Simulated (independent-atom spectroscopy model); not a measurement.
Model calculation of the refractive index n = 1 − δ + i β from Henke atomic scattering factors, independent atoms; the tables cover 30 eV to 30 keV.

The intended calculation: Zr₂AlFe₃, density 6.838 g/cm³, photon energy 9251.7 eV.

Question: The run returned δ = 1.492e-06 and β = 1.011e-07. What was wrong with the input?

Answer: The density was typed ten times too small, and δ and β scale with it. The sound input gives δ = 1.492e-05 and β = 1.011e-06. The typed input was:

```yaml
formula: Zr2AlFe3
density: 0.6838   # g/cm3
photon_energy: 9251.7   # eV
```
